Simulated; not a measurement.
**EuHg, relaxed from a CsCl-type start to space group P4/mmm (read at 0.02 Å)**

The computed numbers are results of r²SCAN, scalar-relativistic (collinear spin) in a plane-wave PAW code at 500 eV, 10×10×5 k-mesh, Gaussian smearing of 0.05 eV; PAW files: the program's generated set soft_2.

```cif
data_structure
_symmetry_space_group_name_H-M 'P 1'
_symmetry_Int_Tables_number 1
_cell_length_a 3.8186
_cell_length_b 5.4852
_cell_length_c 7.7573
_cell_angle_alpha 45.000
_cell_angle_beta 90.000
_cell_angle_gamma 90.000
_cell_volume 114.89
loop_
_atom_site_label
_atom_site_type_symbol
_atom_site_fract_x
_atom_site_fract_y
_atom_site_fract_z
_atom_site_occupancy
Eu1 Eu 0.00000 0.00000 0.00000 1
Hg1 Hg 0.50000 0.50000 0.00000 1
Eu2 Eu 0.00000 0.00000 0.50000 1
Hg2 Hg 0.50000 0.50000 0.50000 1
```

The compound is reported in the structure type of the start; the magnetic order of the run lowers its symmetry slightly.

Magnetic state: antiferromagnetic, site spin moments Eu 6.94, -6.94 μB.

The cell above was scaled in volume, and shape and atoms were relaxed at each volume within its symmetry. Energies are counted from the cell above.

Cell and atoms are those of this level's equilibrium.

| V (Å³/atom) | ΔE (meV/atom) | P (GPa) | largest moment (μB) |
| --- | --- | --- | --- |
| 27.57 | 6.4 | 1.9 | 6.92 |
| 28.15 | 1.5 | 0.9 | 6.93 |
| 28.72 | 0.0 | 0.0 | 6.94 |
| 29.30 | 1.5 | -0.8 | 6.94 |
| 29.87 | 5.5 | -1.5 | 6.95 |
| 30.73 | 15.9 | -2.3 | 6.96 |

Task: What do the points give for the equilibrium volume, the bulk modulus and its pressure derivative (third-order Birch–Murnaghan)?

Result: V0 = 28.72 Å³/atom, B0 = 41 GPa, B0′ = 5.3.

B0·V0 = 41.3 GPa × 28.72 Å³ = 7.40 eV/atom sets the scale: near the minimum ΔE ≈ ½ B0 V0 x², with x = V/V0 − 1, and a pressure of 0.4 GPa squeezes the volume by about 1 %. At the ends of the curve: x = −4.0 % predicts 5.8 meV/atom and the run gives 6.4; x = +7.0 % predicts 18.3 meV/atom and the run gives 15.9. Compression costs more and expansion less than the parabola says, since the crystal stiffens as it shrinks; B0′ measures that.

Without a U the 4f levels of Eu lie too near the Fermi level, so their share of the states there, and what hangs on it, is overstated. For elements this heavy, spin–orbit coupling would shift levels and gaps; it isn't included here. The run wasn't fully tested for a lower electronic state. Site moments are of spin, integrated over atomic spheres. The run is a metal.

Timing: 6 of the runs behind this (inputs of 4 atoms) took 90 s to 6.2 min of wall time each (median 1.7 min), on 2 threads of Arm Neoverse V2. Launch command: `dft run input.yaml --threads 2 --pin off --max-ram 2662MiB --backend cpu --events-out ev --progress --plain --runs-dir out`. The hosts were shared, so the times are rough. The program was a development build.
